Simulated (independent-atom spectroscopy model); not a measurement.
# Ion backscattering of DySi₂Ag₂

Material: DySi₂Ag₂, density 7.896 g/cm³ (from a DFT-relaxed cell). Calculated for a thin film: kinematic factor at the mean atomic weight, Rutherford cross section in the laboratory frame with L'Ecuyer screening, area = atoms × cross section. Energy loss, isotope splitting and nuclear resonances are left out, resolution is ideal, and atoms about as light as the ion give no peak.

Conditions: 1 MeV ⁴He ions, scattering angle 160°.

```tsv
energy (keV)	assignment	relative intensity	kinematic factor	cross section (b/sr)
573	Si	8.7	0.5731	1.04
866	Ag	100.0	0.8659	11.9
909	Dy	97.8	0.9089	23.3
```

Problem. How do the shares of the listed intensity compare with the atomic fractions?

Solution. Ag: 48.4 % of the intensity, 40.0 % of the atoms; Dy: 47.4 % of the intensity, 20.0 % of the atoms; Si: 4.2 % of the intensity, 40.0 % of the atoms. The Rutherford cross section grows roughly as Z².
